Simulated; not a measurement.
SiO$_{2}$ in space group P4_32_12 (No. 96; Si on 4a, O on 8b) at seven volumes, the unnamed program at the PBEsol level (PAW), shape and atoms relaxed at each. One row is withheld.

```csv
V (Å³/atom),P (GPa),gap on the k-mesh (eV)
13.442,1.46,5.67
13.885,0.90,5.64
14.329,0.43,5.60
14.772,0.01,5.57
15.215,-0.38,5.54
15.658,-0.67,5.52
16.101,?,?
```

Fit the shown pressures and predict the withheld one.

Third-order Birch–Murnaghan: P = (3/2)B₀(x^(7/2) − x^(5/2))[1 + (3/4)(B′ − 4)(x − 1)] with x = (V₀/V)^(2/3). Least squares on the six rows gives V₀ = 14.776 Å³/atom, B₀ = 13.01 GPa, B′ = 3.62. At V = 16.101, x = 0.9444 and P = -0.96 GPa. The run itself gave -0.99 GPa.

Do the same for the gap.

A parabola in y = ln(V/V₀) gives E_g = 5.57 + (-1.0)y + (1)y² eV; at y = 0.0859 the fit with unrounded coefficients gives 5.50 eV. The run gave 5.50 eV.

The workflow started from a Materials Project entry (that database holds measured and hypothetical structures alike); the Crystallography Open Database files this formula in space group No. 96, but the cells were not matched. The structure is α-cristobalite, whose mirror image has space group No. 92; it is metastable at ambient conditions, where quartz (No. 152 or 154) is the stable phase. The cell was relaxed with PBEsol under the symmetry of its start; its stability against distortions is not shown here.

Potentials: the earlier of the program's two PAW sets. The files were generated under PBE; for other functionals the program regenerates the frozen cores, and for LDA and PBEsol the local potential too.
